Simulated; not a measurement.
LiF:
```xyz
2
Lattice="0.0000 2.0033 2.0033 2.0033 0.0000 2.0033 2.0033 2.0033 0.0000" Properties=species:S:1:pos:R:3 pbc="T T T"
Li     0.0000     0.0000     0.0000
F      2.0033     2.0033     2.0033
```

Relaxed with PBEsol. Special points in fractions of this cell's reciprocal vectors: Γ (0.000, 0.000, 0.000); X (0.500, 0.000, 0.500); U (0.625, 0.250, 0.625); K (0.375, 0.375, 0.750); L (0.500, 0.500, 0.500); W (0.500, 0.250, 0.750).

Problem. List the band energies nearest the valence-band maximum at these points for the unnamed program at the PBEsol level (PAW).

Solution. In eV from the valence-band maximum; about four levels below and three above (degenerate sets whole), none deeper than 8.9 eV; … stands for higher levels left out; points with the same levels are listed once.

| k | below | above |
|---|---|---|
| Γ | 0.00 0.00 0.00 | 9.06 … |
| X | -3.13 -1.04 -1.04 | 14.78 … |
| U | -2.60 -1.62 -0.76 | 14.40 … |
| L | -2.61 -0.24 -0.24 | 10.67 … |
| W | -2.16 -2.16 -0.82 | … |

Space group Fm-3m (rock salt). The PBEsol relaxation kept the symmetry of its start.

Potentials: the earlier of the program's two PAW sets. The files were generated under PBE; for other functionals the program regenerates the frozen cores, and for LDA and PBEsol the local potential too.
